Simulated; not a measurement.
**Relaxing a structure of Ge**

The start is a generated trial cell of Ge in the AFLOW prototype A_hP6_194_h (as in C). A full variable-cell relaxation at zero pressure is run with PBEsol (plane waves to 420 eV, PAW, scalar-relativistic). The first steps use a coarse 4×4×7 k-mesh.

Input geometry:
```yaml
crystal:
  lattice:
    - [6.30491, 0.00000, 0.00000]
    - [-3.15245, 5.46021, 0.00000]
    - [0.00000, 0.00000, 3.58682]
  atoms:
    - { symbol: Ge, position: [0.44799, 0.89598, 0.25000] }
    - { symbol: Ge, position: [0.55201, 0.44799, 0.75000] }
    - { symbol: Ge, position: [0.10402, 0.55201, 0.25000] }
    - { symbol: Ge, position: [0.55201, 0.10402, 0.75000] }
    - { symbol: Ge, position: [0.44799, 0.55201, 0.25000] }
    - { symbol: Ge, position: [0.89598, 0.44799, 0.75000] }
```

Q: How large is the pressure on the unrelaxed cell, and of which sign?

A: +46 GPa (positive: the cell is compressed).

Q: Which atoms feel the largest initial force, and how large is it?

A: About 1.9 eV/Å, on Ge1, Ge2, Ge3, Ge4, Ge5, Ge6 (atoms numbered as listed).

Q: How does the volume per atom move from start to end?

A: +51.9 %, from 20.58 to 31.25 Å³/atom.

Q: How do the shortest distances between atoms change?

A: The closest pairs of elements (up to four, under 3.6 Å), start → end: Ge–Ge 2.12 → 2.43 Å.

Q: What does it relax into? Give the structure.

A: 
```cif
data_Ge6
_chemical_formula_sum 'Ge6'
_space_group_name_H-M_alt 'P63/mmc'
_space_group_IT_number 194
_space_group_name_Hall '-P 6c 2c'
_cell_length_a 7.29709
_cell_length_b 7.29709
_cell_length_c 4.06624
_cell_angle_alpha 90.000
_cell_angle_beta 90.000
_cell_angle_gamma 120.000
loop_
_atom_site_label
_atom_site_type_symbol
_atom_site_symmetry_multiplicity
_atom_site_Wyckoff_symbol
_atom_site_fract_x
_atom_site_fract_y
_atom_site_fract_z
_atom_site_occupancy
Ge1 Ge 6 h 0.55266 0.10533 0.25000 1
```

The space group stays P6₃/mmc (No. 194) (the run could not lower it); the end is AFLOW prototype A_hP6_194_h (as in C), with 6 atoms in the primitive cell. Final values are on a 8×8×12 k-mesh of the relaxed cell. No spin polarisation in the result.

The run could not lose the symmetry of its start, so the end can be a saddle point.

The relaxed structure here is a generated cell of Ge: the first start was made by placing the elements on the sites of a structure type, and the end was not matched to a known phase here, so it may be hypothetical. Known forms of Ge include space group No. 227.
